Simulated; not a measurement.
InSbO4:
```yaml
crystal:
  lattice:
    - [-2.93498, 2.93498, 3.90200]
    - [2.93498, -2.93498, 3.90200]
    - [2.93498, 2.93498, -3.90200]
  atoms:
    - { symbol: In, position: [0.25000, 0.75000, 0.50000] }
    - { symbol: Sb, position: [0.00000, 0.00000, 0.00000] }
    - { symbol: O, position: [0.27032, 0.35636, 0.37280] }
    - { symbol: O, position: [0.64364, 0.01644, 0.91396] }
    - { symbol: O, position: [0.98356, 0.89752, 0.62720] }
    - { symbol: O, position: [0.10248, 0.72968, 0.08604] }
```

Relaxed with r²SCAN. Special points in fractions of this cell's reciprocal vectors: Γ (0.000, 0.000, 0.000); X (0.000, 0.000, 0.500); P (0.250, 0.250, 0.250); N (0.000, 0.500, 0.000); M (0.500, 0.500, -0.500); S (0.391, 0.609, -0.391); S0 (-0.391, 0.391, 0.391); R (-0.283, 0.283, 0.500); G (0.500, 0.500, -0.283).

Question: List the band energies nearest the valence-band maximum at these points for plane-wave PAW r²SCAN.

Answer: In eV from the valence-band maximum; about four levels below and three above (degenerate sets whole), none deeper than 8.9 eV; points with the same levels are listed once.

```json
[
 {"k": "Γ", "below": "-0.34 -0.34 -0.31 -0.31 -0.04", "above": "2.92 8.08 8.12"},
 {"k": "X", "below": "-0.42 -0.17 -0.14 -0.06", "above": "5.09 5.96 8.20"},
 {"k": "P", "below": "-0.39 -0.23 -0.16 -0.08", "above": "5.04 5.88 8.20"},
 {"k": "N", "below": "-0.41 -0.34 -0.19 0.00", "above": "4.40 6.66 8.20"},
 {"k": "M", "below": "-0.69 -0.33 -0.08 -0.08", "above": "5.56 6.25 7.97 7.97"},
 {"k": "S", "below": "-0.56 -0.37 -0.11 -0.06", "above": "5.36 6.24 7.93"},
 {"k": "R", "below": "-0.46 -0.40 -0.09 -0.07", "above": "5.35 6.10 8.07"}
]
```

Space group I-4. The start of the workflow was typed in or built on a structure type; neither database checked (COD, Materials Project) lists it. Its standing as an ambient phase is unchecked. The r²SCAN relaxation kept the symmetry of its start; whether a distortion lowers the energy is not shown. The volume moved by 22 % from the start of the relaxation. Spin–orbit coupling is left out wherever it is not named.

Potentials: the earlier of the program's two PAW sets. The files were generated under PBE; for other functionals the program regenerates the frozen cores, and for LDA and PBEsol the local potential too.
